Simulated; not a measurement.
LiCl (rock salt, Fm-3m) at seven volumes, plane-wave PAW HSE06, scaled uniformly. One row is withheld.

| V (Å³/atom) | P (GPa) | gap on the k-mesh (eV) |
|---|---|---|
| 15.223 | ? | ? |
| 15.724 | 2.39 | 8.17 |
| 16.226 | 1.11 | 7.97 |
| 16.728 | 0.02 | 7.78 |
| 17.230 | -0.91 | 7.60 |
| 17.732 | -1.70 | 7.43 |
| 18.234 | -2.38 | 7.28 |

Task: Fit the shown pressures and predict the withheld one.

Result: Third-order Birch–Murnaghan: P = (3/2)B₀(x^(7/2) − x^(5/2))[1 + (3/4)(B′ − 4)(x − 1)] with x = (V₀/V)^(2/3). Least squares on the six rows gives V₀ = 16.738 Å³/atom, B₀ = 33.41 GPa, B′ = 4.31. At V = 15.223, x = 1.0653 and P = 3.89 GPa. The run itself gave 3.90 GPa.

Task: Do the same for the gap.

Result: A parabola in y = ln(V/V₀) gives E_g = 7.77 + (-6.1)y + (4)y² eV; at y = -0.0949 that is 8.39 eV. The run gave 8.31 eV, so one smooth curve does not hold; the edges may move to other bands or points.

Symmetry was held in the HSE06 relaxation.

Potentials: the earlier of the program's two PAW sets. The files were generated under PBE; for other functionals the program regenerates the frozen cores, and for LDA and PBEsol the local potential too.
